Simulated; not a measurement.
# PaN2 in the CdI2-type structure

Computed with an electronic-structure code (plane waves, PAW, 420 eV cutoff): LDA, scalar-relativistic, collinear spin, 10×10×6 k-mesh, Gaussian smearing of 0.05 eV; PAW files: the program's generated set soft_2.

```yaml
crystal:
  lattice:
    - [3.61582, 0.00000, 0.00000]
    - [-1.80791, 3.13139, 0.00000]
    - [0.00000, 0.00000, 5.09286]
  atoms:
    - { symbol: Pa, position: [0.00000, 0.00000, 0.00000] }
    - { symbol: N, position: [0.33333, 0.66667, 0.15368] }
    - { symbol: N, position: [0.66667, 0.33333, 0.84632] }
```

This is a trial structure made by placing the elements on a prototype's sites, so it needn't be the stable form.

Magnetic state: non-magnetic, site spin moments none.

At this volume the pressure is -0.92 GPa; it isn't quite the equilibrium of this level of theory.

The cell has space group P-3m1 (read at 0.01 Å). In it the stress is -0.88, -0.88, -1.00, 0.00, 0.00, 0.00 GPa, so the shape isn't fully relaxed, and the largest force component 0.009 eV/Å. Each change below starts from this cell, without further relaxation. Stress is in GPa, positive in compression, in the order xx, yy, zz, yz, xz, xy; energies are counted from the cell above and are free energies with the smearing's entropy, which match forces and stress in a metal.

Question: What happens when atom 2 (N) is moved by 0.08 Å along x?

Answer: The energy changes by 24.4 meV per cell, and the force on it along the shift is -0.609 eV/Å (−F/u = 7.62 eV/Å²). Stress: -0.67, -0.58, -0.85, -0.07, -1.42, 0.16.
| atom | Fx (eV/Å) | Fy | Fz |
| --- | --- | --- | --- |
| Pa1 | 0.563 | 0.035 | -0.036 |
| N2 | -0.609 | -0.033 | 0.046 |
| N3 | 0.047 | -0.003 | -0.009 |

Question: What stress follows from an engineering strain of -1 % in yz, atoms carried along?

Answer: -0.93, -0.83, -1.00, 0.25, 0.00, 0.00 GPa; the energy changes by 0.5 meV per cell.
```
atom  Fx (eV/Å)      Fy      Fz
 Pa1      0.000   0.000   0.000
  N2      0.000   0.064  -0.008
  N3      0.000  -0.064   0.008
```
The change of the stress over the strain gives a clamped-atom stiffness of about 25 GPa for this component.

No spin–orbit coupling, a notable omission for heavy elements. The starting moments died out; a magnetic state reached from other starts isn't excluded.

Time and hardware: 3 timed runs behind this (inputs of 3 atoms) needed 20 to 54 s of wall time each, on 4 threads (processor not recorded). The program was a development build.
